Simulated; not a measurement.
Ti2N (anti-rutile, P4_2/mnm) at seven volumes, plane-wave PAW PBE, shape and atoms relaxed at each. One row is withheld.

```csv
V (Å³/atom),P (GPa)
11.286,23.37
11.658,14.31
12.030,6.59
12.402,0.00
12.774,-5.61
13.146,?
13.518,-14.40
```

Question: Fit the shown pressures and predict the withheld one.

Answer: P = (3/2)B₀(x^(7/2) − x^(5/2))[1 + (3/4)(B′ − 4)(x − 1)] with x = (V₀/V)^(2/3). Least squares on the six rows gives V₀ = 12.402 Å³/atom, B₀ = 202 GPa, B′ = 4.35. At V = 13.146, x = 0.9619 and P = -10.37 GPa. The run itself gave -10.38 GPa.

The workflow started from an entry of the Crystallography Open Database (COD), which files this formula under 2 space groups. Whether it is the stable phase at ambient conditions was not checked. Symmetry was held in the PBE relaxation; its stability against distortions is not shown here. No spin polarisation was allowed.

Potentials: the later of the program's two PAW sets.
